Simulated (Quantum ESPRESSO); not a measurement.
Field gradients of Li₃Sb from the PAW reconstruction of the field gradient on a scalar-relativistic PBE ground state (a modified build of Quantum ESPRESSO, JTH datasets). The input of pw.x:

```
&CONTROL
  calculation = 'scf'
  prefix = 'x'
  pseudo_dir = './pseudo'
  outdir = './out'
  tprnfor = .true.
/
&SYSTEM
  ibrav = 0
  nat = 4
  ntyp = 2
  ecutwfc = 40
  ecutrho = 160
  occupations = 'fixed'
  nbnd = 16
/
&ELECTRONS
  conv_thr = 1e-11
/
ATOMIC_SPECIES
Li 6.940 Li.GGA_PBE-JTH.UPF
Sb 121.760 Sb.GGA_PBE-JTH.UPF
CELL_PARAMETERS angstrom
   -0.000000000000     3.288822300000     3.239735400000
    3.288822300000    -0.000000000000     3.239735400000
    3.288822300000     3.288822300000     0.000000000000
ATOMIC_POSITIONS crystal
Li     0.500000000000     0.500000000000     0.500000000000
Li     0.750000000000     0.750000000000     0.750000000000
Li     0.250000000000     0.250000000000     0.250000000000
Sb     0.000000000000     0.000000000000     0.000000000000
K_POINTS automatic
6 6 6 0 0 0
```
The cell was made here from a computed Materials Project entry: strained by -1 % along the cube axis and by +0.5 % across it, atoms relaxed (PBE without dispersion, pw.x of Quantum ESPRESSO, symmetry kept). The parent is Li3Sb in Fm-3m; whether this form has been observed was not checked. Stability against distortions was not tested.

Vzz is the sum of three terms, each taken along its main axis: the smooth valence density, the ions (nucleus and frozen core) with the augmentation charges of all other spheres, and the all-electron minus smooth density in the atom's own sphere. The split hangs on the datasets.  Cores are frozen. Sb had no test against all-electron runs. Spin–orbit coupling is left out, a limit on Sb.

```json
[
 {"site": "Sb (atom 4)", "smooth valence density": "-0.001", "ions and other spheres": "0.000", "own sphere": "?", "Vzz (a.u.)": "?"}
]
```

Question: Fill in the missing entries.

Answer: 
- Sb (atom 4), own sphere: -0.056
- Sb (atom 4), Vzz (a.u.): -0.056
